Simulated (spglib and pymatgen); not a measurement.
# BaLiF3 structure problem

Space group Pm-3m (No. 221); a = b = c = 3.9886 Å, α = β = γ = 90.00°

| atom | site | symmetry | x | y | z |
|---|---|---|---|---|---|
| Ba | 1a | m-3m | 0.0000 | 0.0000 | 0.0000 |
| Li | 1b | m-3m | 0.5000 | 0.5000 | 0.5000 |
| F | 3c | 4/mm.m | 0.0000 | 0.5000 | 0.5000 |

**Question.** List the strongest reflections for Cu Kα radiation (λ = 1.54184 Å).

**Answer.** Simulated powder pattern, Cu Kα, λ = 1.54184 Å (kinematic, ideal powder, no thermal factors, no anomalous dispersion; the 30 strongest lines at most, above 1 %, up to 2θ = 90°):

| 2θ (°) | d (Å) | I/Imax (%) | hkl |
|---|---|---|---|
| 22.29 | 3.989 | 99 | (100) |
| 31.73 | 2.820 | 100 | (110) |
| 39.12 | 2.303 | 94 | (111) |
| 45.48 | 1.994 | 50 | (200) |
| 51.21 | 1.784 | 45 | (210) |
| 56.52 | 1.628 | 40 | (211) |
| 66.28 | 1.410 | 29 | (220) |
| 70.88 | 1.330 | 22 | (221)+(300) |
| 75.35 | 1.261 | 18 | (310) |
| 79.74 | 1.203 | 30 | (311) |
| 84.06 | 1.151 | 9.8 | (222) |
| 88.36 | 1.106 | 11 | (320) |

The structure is the DFT-relaxed one (GGA, GGA+U or r2SCAN) of Materials Project entry mp-10250. By spglib and pymatgen, symprec 0.01 Å.
